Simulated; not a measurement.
### Question
Monolayer Zr$_{2}$CF$_{2}$ (M2XT2 MXene (fcc sites)-type, P-3m1 in the vacuum cell, 5 atoms) is relaxed with PBE (plane waves, PAW). What in-plane lattice and thickness result?

### Answer
a = 3.303 Å; 5.13 Å between the outermost nuclei.

Electronic character: metallic. Work function: 3.96 eV. Gap with spin–orbit coupling: none. Highest zone-centre frequency: 78.1 meV. Dynamical stability at Γ: no clearly imaginary mode.

The layer was typed in or built on a layer type; whether it exists free-standing was not checked. The cell was relaxed with PBE under the symmetry of its start. No spin polarisation was allowed. Spin–orbit coupling is left out wherever it is not named.

Potentials: the later of the program's two PAW sets.
